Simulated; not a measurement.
Starting cell, TaS₂ (CdI2 type):

```
CELL_PARAMETERS angstrom
      3.36644     0.00000     0.00000
     -1.68322     2.91543     0.00000
      0.00000     0.00000     5.95434
ATOMIC_POSITIONS crystal
  Ta 0.00000 0.00000 0.00000
  S  0.33333 0.66667 0.25511
  S  0.66667 0.33333 0.74489
```

Scan: atom 3 (S, nearest neighbour Ta at 2.467 Å; its periodic images, 3.4 Å or more away, move with it) is displaced along Cartesian x, direction (1.000, 0.000, 0.000) in Cartesian axes, by s. The other atoms stay.

All values below come from r2SCAN+rVV10 (plane waves to 500 eV, PAW, scalar-relativistic). k mesh 13×13×7 (Γ-centred), Fermi-Dirac smearing 0.05 eV. The energy includes the smearing's −TS. With partly filled bands, energies and forces of such displacements shift with the k mesh and the smearing. Spin-orbit coupling is left out, though Ta is heavy. TaS2 is run without spin polarisation. TaS2 was relaxed with its symmetry unable to fall. ΔE is measured from the undisplaced structure. The last digit holds for this mesh only.

```json
[
 {"s (Å)": "-0.490", "ΔE (meV/cell)": "792.3"},
 {"s (Å)": "-0.392", "ΔE (meV/cell)": "withheld"},
 {"s (Å)": "-0.294", "ΔE (meV/cell)": "281.9"},
 {"s (Å)": "-0.196", "ΔE (meV/cell)": "124.4"},
 {"s (Å)": "-0.098", "ΔE (meV/cell)": "31.0"},
 {"s (Å)": "0.000", "ΔE (meV/cell)": "0.0"},
 {"s (Å)": "0.098", "ΔE (meV/cell)": "31.0"},
 {"s (Å)": "0.196", "ΔE (meV/cell)": "124.4"},
 {"s (Å)": "0.294", "ΔE (meV/cell)": "281.9"},
 {"s (Å)": "0.392", "ΔE (meV/cell)": "withheld"},
 {"s (Å)": "0.490", "ΔE (meV/cell)": "792.3"}
]
```

Task: Fit an even polynomial form (powers 2, 4, 6) to the given rows and predict ΔE at s = 0.392.

Result: Least squares on the 9 given rows: ΔE = (3217)·s² + (604.0)·s⁴ + (-1081)·s⁶, in meV/cell with s in Å; root-mean-square residual 0.03 meV/cell. At 0.392 the fit gives 504.7 meV/cell; the calculation gives 505.2 meV/cell, so the interpolation is off by -0.5 (-0.1 %). The quadratic term alone would give 494.3 meV/cell.

(A displaced cell: forces are minus the slopes of the energy, force constants its curvatures, and phonons follow from these.)
